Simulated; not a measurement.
Input, command and steps of a relaxation.

```yaml
crystal:
  lattice:
    - [5.2976704733, 0.0, 0.0]
    - [0.0, 5.2976704733, 0.0]
    - [0.0, 0.0, 3.2289906044]
  atoms:
    - { symbol: Hf, position: [0.2953028207, 0.2953028207, 0.0] }
    - { symbol: Hf, position: [0.7046971793, 0.7046971793, 0.0] }
    - { symbol: Hf, position: [0.7953028207, 0.2046971793, 0.5] }
    - { symbol: Hf, position: [0.2046971793, 0.7953028207, 0.5] }
    - { symbol: "N", position: [0.0, 0.0, 0.0] }
    - { symbol: "N", position: [0.5, 0.5, 0.5] }
basis:
  ecutwfc: 420
kpoints:
  mp_grid: { grid: [8, 8, 12] }
hamiltonian:
  xc: pbe
scf:
  occupations: { method: gaussian, width: 0.1 }
output:
  forces: true
  stress: true
  eigenvalues: true
relax:
  adjacent_minimum: "off"
  f_tol: 0.01
  max_steps: 30
  cell: { stress_tol: 0.1, fix: [volume] }
```

```bash
dft run input.yaml --threads 1 --pin off --max-ram 2560MiB --backend cpu --events-out ev --progress --plain --runs-dir out
```

Method: DFT PBE, scalar-relativistic, plane waves, PAW.

The volume is held at 0.97 times that of the relaxed cell.

Of 5 frames 4 are shown, positions in Å and forces in eV/Å; the SCF threshold varies from step to step. Steps run on the plane waves of an earlier cell, with a Pulay correction in the pressure. The basis is chosen afresh for the last frame, the zero of the energies, and at times for earlier ones too; energy and pressure step there, also at an unchanged geometry. The mark taken_back stands on steps that the optimiser undid.

```xyz
6
Lattice="5.2977 0.0000 0.0000 0.0000 5.2977 0.0000 0.0000 0.0000 3.2290" Properties=species:S:1:pos:R:3:forces:R:3 pbc="T T T" step=1 free_energy_over_end_meV_per_atom=0.06 pressure_GPa=6.28
Hf    1.5644    1.5644    0.0000   -0.0351   -0.0351    0.0000
Hf    3.7333    3.7333    0.0000    0.0351    0.0351    0.0000
Hf    4.2133    1.0844    1.6145   -0.0351    0.0351    0.0000
Hf    1.0844    4.2133    1.6145    0.0351   -0.0351    0.0000
N     0.0000    0.0000    0.0000    0.0000    0.0000    0.0000
N     2.6488    2.6488    1.6145    0.0000    0.0000    0.0000
6
Lattice="5.2972 0.0000 0.0000 0.0000 5.2972 0.0000 0.0000 0.0000 3.2296" Properties=species:S:1:pos:R:3:forces:R:3 pbc="T T T" step=2 free_energy_over_end_meV_per_atom=0.00 pressure_GPa=6.25
Hf    1.5624    1.5624    0.0000   -0.0040   -0.0040    0.0000
Hf    3.7348    3.7348    0.0000    0.0040    0.0040    0.0000
Hf    4.2109    1.0862    1.6148   -0.0040    0.0040    0.0000
Hf    1.0862    4.2109    1.6148    0.0040   -0.0040    0.0000
N     0.0000    0.0000    0.0000    0.0000    0.0000    0.0000
N     2.6486    2.6486    1.6148    0.0000    0.0000    0.0000
6
Lattice="5.2940 0.0000 0.0000 0.0000 5.2940 0.0000 0.0000 0.0000 3.2335" Properties=species:S:1:pos:R:3:forces:R:3 pbc="T T T" step=3 free_energy_over_end_meV_per_atom=0.01 pressure_GPa=6.23 taken_back
Hf    1.5612    1.5612    0.0000   -0.0020   -0.0020    0.0000
Hf    3.7328    3.7328    0.0000    0.0020    0.0020    0.0000
Hf    4.2082    1.0858    1.6167   -0.0020    0.0020    0.0000
Hf    1.0858    4.2082    1.6167    0.0020   -0.0020    0.0000
N     0.0000    0.0000    0.0000    0.0000    0.0000    0.0000
N     2.6470    2.6470    1.6167    0.0000    0.0000    0.0000
6
Lattice="5.2958 0.0000 0.0000 0.0000 5.2958 0.0000 0.0000 0.0000 3.2313" Properties=species:S:1:pos:R:3:forces:R:3 pbc="T T T" step=5 free_energy_over_end_meV_per_atom=0.00 pressure_GPa=6.24
Hf    1.5617    1.5617    0.0000    0.0001    0.0001    0.0000
Hf    3.7341    3.7341    0.0000   -0.0001   -0.0001    0.0000
Hf    4.2095    1.0862    1.6157    0.0001   -0.0001    0.0000
Hf    1.0862    4.2095    1.6157   -0.0001    0.0001    0.0000
N     0.0000    0.0000    0.0000    0.0000    0.0000    0.0000
N     2.6479    2.6479    1.6157    0.0000    0.0000    0.0000
```

It took 6.6 min on 1 thread of Intel(R) Xeon(R) Processor @ 2.50GHz (Skylake/Cascade Lake), on a shared host, peak memory 0.74 GiB.

Spin–orbit coupling is left out, which can shift energies with elements as heavy as these.